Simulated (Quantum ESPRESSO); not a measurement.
Field gradients of BeH2 from the PAW reconstruction of the field gradient on a scalar-relativistic PBE ground state (a modified build of Quantum ESPRESSO, JTH datasets), 30 Ha, k-mesh 6×6×6 through Γ:

```yaml
crystal:
  lattice:
    - [-2.05082, 4.48026, 3.81792]
    - [2.05082, -4.48026, 3.81792]
    - [2.05082, 4.48026, -3.81792]
  atoms:
    - { symbol: Be, position: [0.25000, 0.75000, 0.50000] }
    - { symbol: Be, position: [0.75000, 0.25000, 0.50000] }
    - { symbol: Be, position: [0.16863, 0.62183, 0.79046] }
    - { symbol: Be, position: [0.83137, 0.37817, 0.20954] }
    - { symbol: Be, position: [0.33137, 0.12183, 0.45320] }
    - { symbol: Be, position: [0.66863, 0.87817, 0.54680] }
    - { symbol: H, position: [0.56318, 0.37687, 0.63663] }
    - { symbol: H, position: [0.43682, 0.62313, 0.36337] }
    - { symbol: H, position: [0.74024, 0.92655, 0.36337] }
    - { symbol: H, position: [0.25976, 0.07345, 0.63663] }
    - { symbol: H, position: [0.93682, 0.57345, 0.81369] }
    - { symbol: H, position: [0.06318, 0.42655, 0.18631] }
    - { symbol: H, position: [0.75976, 0.12313, 0.18631] }
    - { symbol: H, position: [0.24024, 0.87687, 0.81369] }
    - { symbol: H, position: [0.68852, 0.22445, 0.91297] }
    - { symbol: H, position: [0.31148, 0.77555, 0.08703] }
    - { symbol: H, position: [0.81148, 0.72445, 0.53593] }
    - { symbol: H, position: [0.18852, 0.27555, 0.46407] }
```
The geometry is a computed Materials Project entry, not a measured one. It is BeH2 in Ibam; whether this form has been observed was not checked. Stability against distortions was not tested.

Vzz is the sum of three terms, each taken along its main axis: the smooth valence density, the ions (nucleus and frozen core) with the augmentation charges of all other spheres, and the all-electron minus smooth density in the atom's own sphere. The split hangs on the datasets.  Cores are frozen. Against all-electron runs on small test molecules, this scheme's |Vzz| missed by −3 to +1 % on H.

```csv
site,smooth valence density,ions and other spheres,own sphere,Vzz (a.u.)
"H1 (atoms 7, 8, 9, 10, 11, 12, …)",-0.208,0.342,___,___
"H2 (atoms 15, 16, 17, 18)",-0.236,0.375,___,___
```

Some entries are withheld; supply them.


- H1 (atoms 7, 8, 9, 10, 11, 12, …), own sphere: 0.000
- H1 (atoms 7, 8, 9, 10, 11, 12, …), Vzz (a.u.): 0.134
- H2 (atoms 15, 16, 17, 18), own sphere: 0.000
- H2 (atoms 15, 16, 17, 18), Vzz (a.u.): 0.140
